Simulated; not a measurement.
## Computed Hubbard U of PaSi$_{3}$ under several protocols (linear response)

```yaml
crystal:
  lattice:
    - [6.07136, 0.02772, 0.00000]
    - [-3.01167, 5.21637, 0.00000]
    - [0.00000, 0.00000, 4.52243]
  atoms:
    - { symbol: Pa, position: [0.34012, 0.67006, 0.75000] }
    - { symbol: Pa, position: [0.65988, 0.32994, 0.25000] }
    - { symbol: Si, position: [0.13911, 0.28354, 0.25000] }
    - { symbol: Si, position: [0.13911, 0.85556, 0.25000] }
    - { symbol: Si, position: [0.72377, 0.86188, 0.25000] }
    - { symbol: Si, position: [0.86089, 0.71646, 0.75000] }
    - { symbol: Si, position: [0.86089, 0.14444, 0.75000] }
    - { symbol: Si, position: [0.27623, 0.13812, 0.75000] }
```

Plane waves and PAW, scalar-relativistic (no spin–orbit coupling), 6×6×6 k-mesh, space group Cmcm; spin: collinear, parallel start. U acts on the Pa 5f shell and is computed by perturbation theory on the q mesh given, once or until it repeats.

Task: Which U does each protocol give?

Result: 
```csv
functional,mode,start,q mesh,projectors,cutoff (eV),U (eV),occupation in the last response cycle,gap with U,largest moment with U (μB)
PBE,one shot,U = 0,2×2×2,all electron orthogonalised atomic,420,Pa 5f: 2.74,2.03,zero (metallic on this mesh),0.00
PBE,self-consistent,Pa 3 eV,2×2×2,all electron orthogonalised atomic,420,Pa 5f: 2.56,1.84,zero (metallic on this mesh),0.69
PBEsol,self-consistent,Pa 3 eV,2×2×2,all electron orthogonalised atomic,420,Pa 5f: 2.58,1.83,zero (metallic on this mesh),0.65
PBE,one shot,U = 0,2×2×2,atomic,420,Pa 5f: 2.46,2.34,zero (metallic on this mesh),0.00
```

U is the difference of the inverse responses of the shell's occupation to a shift of its level, χ0⁻¹ − χ⁻¹. For the run that gives 2.46 eV: 1/(-2.132) − 1/(-0.3406) = -0.47 + 2.94 = 2.47 eV (rounding, and the run's inverting the responses of all sites together, shift the last digit). χ0 is the response at fixed potentials; the self-consistent χ is smaller in size, because the electrons' repulsion opposes the change. With all else alike, changing the projectors from all electron orthogonalised atomic to atomic moves U by -0.28 eV; changing the functional from PBE to PBEsol moves U by +0.02 eV. Of 5 runs of this kind 1 is left out: 1 repeats the settings of a row above.

Caveats: filled bands differ between k-points; its cell was relaxed in this study with PBE +U (Pa: 3.0 eV), without a dispersion term; only parallel moments were run, and the real order may differ; state of the open shells carried from another run; the q mesh wasn't varied; the starting moments were lost where the table shows none; the structure was taken from the Materials Project database, whose cells are computed, and wasn't matched to a measured crystal.

Run times: 5 timed runs behind this (inputs of 8 atoms) needed 45 s to 10 min of wall time each (median 2.9 min), on 8 threads of Arm Neoverse V1. For example: PBE+U fixed-volume relaxation, 45 s. Launch command: `dft run input.yaml --threads 8 --pin off --max-ram 12288MiB --backend cpu --events-out ev --progress --plain --runs-dir out`. The hosts were shared, so the times are rough. The program was a development build.
